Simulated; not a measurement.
TePb:
```yaml
crystal:
  lattice:
    - [0.00000, 3.28433, 3.28433]
    - [3.28433, 0.00000, 3.28433]
    - [3.28433, 3.28433, 0.00000]
  atoms:
    - { symbol: Pb, position: [0.00000, 0.00000, 0.00000] }
    - { symbol: Te, position: [0.50000, 0.50000, 0.50000] }
```

Relaxed with PBE. Special points in fractions of this cell's reciprocal vectors: Γ (0.000, 0.000, 0.000); X (0.500, 0.000, 0.500); U (0.625, 0.250, 0.625); K (0.375, 0.375, 0.750); L (0.500, 0.500, 0.500); W (0.500, 0.250, 0.750).

**Question.** List the band energies nearest the valence-band maximum at these points for DFT-PBE with PAW potentials.

**Answer.** In eV from the valence-band maximum; about four levels below and three above (degenerate sets whole), none deeper than 8.9 eV; points with the same levels are listed once.

```
k                    below           above
-  -----------------------  --------------
Γ  -5.71 -1.16 -1.16 -1.16  4.02 4.02 4.02
X  -7.20 -4.12 -2.52 -2.52  3.51 5.30 5.30
U  -7.78 -3.76 -2.05 -1.88  3.53 3.73 5.22
L   -8.33 -0.74 -0.74 0.00  0.83 1.39 1.39
W  -7.80 -3.44 -3.44 -0.28  1.73 5.20 5.20
```

Space group Fm-3m (rock salt). The PBE relaxation kept the symmetry of its start. The volume moved by -18 % from the start of the relaxation. Spin–orbit coupling is left out wherever it is not named.

Potentials: the later of the program's two PAW sets.
